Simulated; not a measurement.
AlSi₃C₃N:
Space group P3m1 (No. 156); a = b = 3.1068 Å, c = 10.0687 Å, α = β = 90.00°, γ = 120.00°

```tsv
atom	site	symmetry	x	y	z
Al	1b	3m.	0.3333	0.6667	0.9876
N	1b	3m.	0.3333	0.6667	0.1973
Si	1c	3m.	0.6667	0.3333	0.2529
C	1c	3m.	0.6667	0.3333	0.4354
Si	1b	3m.	0.3333	0.6667	0.5033
C	1b	3m.	0.3333	0.6667	0.6869
Si	1c	3m.	0.6667	0.3333	0.7552
C	1c	3m.	0.6667	0.3333	0.9359
```

Relaxed with PBEsol.

**Question.** Decompose the optical modes at the zone centre into irreducible representations, and say which are infrared and Raman allowed.

**Answer.** Point group 3m: Γ_opt = 7A1 + 7E. Infrared: A1, E. Raman: A1, E.

**Question.** Assign frequencies (DFPT, the unnamed program at the PBEsol level (PAW)).

**Answer.** E 161, E 187, E 240, A1 299, A1 353, A1 501, E 567, A1 623, E 682, E 704, A1 830, E 830, A1 876, A1 926 cm⁻¹.

The start of the workflow was typed in or built on a structure type; neither database checked (COD, Materials Project) lists it. Whether it is the stable phase at ambient conditions was not checked. Symmetry was held in the PBEsol relaxation; whether a distortion lowers the energy is not shown. As this level gives no gap, phonon frequencies hold no LO–TO term and depend on the k-mesh and smearing (Fermi–Dirac, 0.1 eV here).

Potentials: the earlier of the program's two PAW sets. The files were generated under PBE; for other functionals the program regenerates the frozen cores, and for LDA and PBEsol the local potential too.
